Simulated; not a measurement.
HfF₄ in space group C2/c (No. 15; Pearson symbol mS60) under volume change, r²SCAN in a plane-wave PAW code, shape and atoms relaxed at each volume.

| V (Å³/atom) | E − E(relaxed) (meV/atom) | P (GPa) | gap on the k-mesh (eV) |
|---|---|---|---|
| 10.969 | (withheld) | (withheld) | (withheld) |
| 11.330 | 21.6 | 10.02 | 6.29 |
| 11.692 | (withheld) | (withheld) | (withheld) |
| 12.053 | 0.0 | 0.00 | 6.16 |
| 12.415 | 4.7 | -4.04 | 6.09 |
| 12.777 | 17.7 | -7.39 | 6.03 |
| 13.138 | 37.4 | -9.94 | 6.00 |

Q: Fill in the missing entries.

A: 
- 11.692, E − E(relaxed) (meV/atom): 5.1
- 11.692, P (GPa): 4.67
- 11.692, gap on the k-mesh (eV): 6.23
- 10.969, E − E(relaxed) (meV/atom): 50.8
- 10.969, P (GPa): 15.99
- 10.969, gap on the k-mesh (eV): 6.34

Q: What does a third-order Birch–Murnaghan fit give for V₀, B₀ and B′?

A: V₀ = 12.05 Å³/atom, B₀ = 140 GPa, B′ = 4.1.

Q: How does the gap respond to pressure on average, from a straight line in ln V through all seven volumes?

A: dE_g/d ln V ≈ -2.0 eV, so dE_g/dP = −(dE_g/d ln V)/B₀ ≈ 14 meV/GPa (for the gap sampled on this mesh). Close to equilibrium the slope is somewhat steeper than this average.

The first step of the workflow began from a Materials Project structure, measured or hypothetical; the Crystallography Open Database files this formula in space group No. 15, but the cells were not matched. Whether it is the stable phase at ambient conditions was not checked. The cell was relaxed with r²SCAN under the symmetry of its start; its stability against distortions is not shown here. No spin polarisation was allowed. Scalar-relativistic: spin–orbit coupling is off unless named, which matters more the heavier the elements.

Potentials: the earlier of the program's two PAW sets. The files were generated under PBE; for other functionals the program regenerates the frozen cores, and for LDA and PBEsol the local potential too.
